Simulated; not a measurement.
BiCl3:
```
BiCl3
1.0
    7.60077     0.00000     0.00000
    0.00000     8.87201     0.00000
    0.00000     0.00000     6.31433
Bi Cl
4 12
Direct
  0.56461   0.75000   0.51278
  0.43539   0.25000   0.48722
  0.93539   0.25000   0.01278
  0.06461   0.75000   0.98722
  0.32548   0.93779   0.64234
  0.67452   0.06221   0.35766
  0.17452   0.06221   0.14234
  0.82548   0.93779   0.85766
  0.82548   0.56221   0.85766
  0.17452   0.43779   0.14234
  0.67452   0.43779   0.35766
  0.32548   0.56221   0.64234
  0.04891   0.25000   0.63945
  0.95109   0.75000   0.36055
  0.45109   0.75000   0.13945
  0.54891   0.25000   0.86055
```

Relaxed with r²SCAN+D4.

Give charges and volumes of the independent atoms from Bader basins, plane-wave PAW r²SCAN+D4.



| atom | Bader charge (e) | Bader volume (Å³) |
|---|---|---|
| Bi1 | +1.76 | 20.9 |
| Cl5 | -0.60 | 28.1 |
| Cl13 | -0.57 | 29.4 |

Space group Pnma. The workflow started from a Materials Project entry (that database holds measured and hypothetical structures alike); the Crystallography Open Database copy checked does not list it. COD files the formula under space group No. 33, a subgroup of Pnma. This cell's standing as an ambient phase is unchecked. The r²SCAN+D4 relaxation kept the symmetry of its start; its stability against distortions is not shown here. Scalar-relativistic: spin–orbit coupling is off unless named, which matters more the heavier the elements.

Potentials: the later of the program's two PAW sets.
